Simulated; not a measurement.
# GdSe (antiNiAs structure)

Computed with an electronic-structure code (plane waves, PAW, 420 eV cutoff): PBE+U (U_eff = 6 eV on Gd 4f), scalar-relativistic, collinear spin, 8×8×4 k-mesh, Gaussian smearing of 0.05 eV; PAW files: the program's generated set soft_2.

```
CELL_PARAMETERS angstrom
3.98844 0.00000 0.00000
-1.99422 3.45409 0.00000
0.00000 0.00000 7.32851
ATOMIC_POSITIONS crystal
Gd 0.33333 0.66667 0.25000
Gd 0.66667 0.33333 0.75000
Se 0.00000 0.00000 0.00000
Se 0.00000 0.00000 0.50000
```

The start was a prototype's sites filled with these elements. The Crystallography Open Database lists the compound in space group Fm-3m (rock salt), so this is a trial structure.

The geometry is fixed. Moments are started on Gd in several ways. Signs follow the order of those atoms. q is the propagation vector of an order in a doubled cell, in units of this cell's reciprocal vectors; doubled cells take an equivalent mesh or are counted from a ferromagnetic run in the same cell, unless said otherwise. Energies count from the first row, the state in which the cell was relaxed.

The starts:
- order of the relaxation, signs -+
- no spin polarisation
- antiferromagnetic in the cell, signs +-
- antiparallel, q = (0, 0, 1/2), signs ++--
- antiparallel, q = (0, 1/2, 0), signs ++--
- small parallel moments

(1) Which start ends lowest?

Answer:

(1) Lowest, alike within 0.5 meV/atom: order of the relaxation, signs -+; antiferromagnetic in the cell, signs +-.

| start | largest typed moment (μB) | ΔE (meV/atom) | gap on the mesh (eV) | P (GPa) | final spin moments (μB) |
| --- | --- | --- | --- | --- | --- |
| order of the relaxation, signs -+ | 7.97* | 0.0 | metal | -0.1 | Gd -7.24, 7.24 |
| no spin polarisation | 0.00 | 4117.1 | metal | 8.0 | none |
| antiferromagnetic in the cell, signs +- | 7.00* | 0.0 | metal | -0.1 | Gd 7.24, -7.24 |
| antiparallel, q = (0, 0, 1/2), signs ++-- | 7.00* | 26.5 | metal | 0.0 | Gd 7.20, -7.20 |
| antiparallel, q = (0, 1/2, 0), signs ++-- | 7.00* | 38.0 | metal | -0.4 | Gd 7.12, -7.12 |
| small parallel moments | 0.50* | 38.0 | metal | -0.3 | Gd 7.12 |

A star marks runs that didn't start from the typed moments alone: they went on from the state of an earlier run.


The program noted a lower state or an instability beside: antiparallel, q = (0, 0, 1/2), signs ++--; antiparallel, q = (0, 1/2, 0), signs ++--. The lower rows of the table may be what it saw.

The atoms aren't at rest in: antiparallel, q = (0, 0, 1/2), signs ++-- (forces up to 0.33 eV/Å), so relaxing would lower that row.

The cell was relaxed in the state of the first row, and its shape doesn't suit: antiparallel, q = (0, 1/2, 0), signs ++-- (uneven stress of 1.1 GPa).

The row without spin polarisation prices the pairing of the open shell's electrons, in one of several fillings that the shell can take under U, not a magnetic ordering energy.

Only orders that fit these small cells were tried, so the real crystal's order may be another.

No spin–orbit coupling, a notable omission for heavy elements. Site moments are of spin, integrated over atomic spheres.

Timing: 7 of the runs behind this (inputs of 4 to 8 atoms) needed 13 s to 2 min of wall time each (median 38 s), on 2 threads of Arm Neoverse V2. Of these: PBE+U single point (5 runs, 4 to 8 atoms), 13 to 59 s each; PBE+U fixed-volume relaxation (4 atoms), 51 s. Launch command: `dft run input.yaml --threads 2 --pin off --max-ram 2662MiB --backend cpu --events-out ev --progress --plain --runs-dir out`. This isn't a like-for-like benchmark. The hosts were shared with other jobs. The program was a development build.
